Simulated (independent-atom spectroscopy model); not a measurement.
Simulated: angle-resolved photoelectron peak ratio of a uniform film on a substrate, with effective attenuation lengths from TPP-2M inelastic mean free paths (nominal band gaps) corrected for elastic scattering by the single-scattering albedo, Dirac-Hartree-Slater cross sections, magic-angle geometry in the dipole approximation. Angles are from the surface normal. Film MgO (3.39 g/cm³) on InP (4.81 g/cm³), photon energy 5414.7 eV, peaks Mg 1s (film) and In 2p3/2 (substrate).

Attenuation lengths: 7.34 nm for the film peak in the film, 3.38 nm for the substrate peak in the film and 2.98 nm in the substrate.

Q: The model is R = R∞·[1 − exp(−d/(L_f cos θ))]/exp(−d/(L_s cos θ)), with L_f and L_s the lengths of the film and substrate peaks in the film, and R∞ = 0.5730 the ratio of the two bulk signals. How thick is the film?

| emission angle (°) | film/substrate ratio |
| --- | --- |
| 0 | 0.0673 |
| 10 | 0.0686 |
| 20 | 0.0724 |
| 30 | 0.0798 |
| 40 | 0.0925 |
| 45 | 0.102 |
| 50 | 0.115 |
| 55 | 0.133 |

A: d = 0.73 nm. At normal emission 1 − exp(−d/L_f) = 0.0947 and exp(−d/L_s) = 0.806, which gives R ≈ 0.0673.
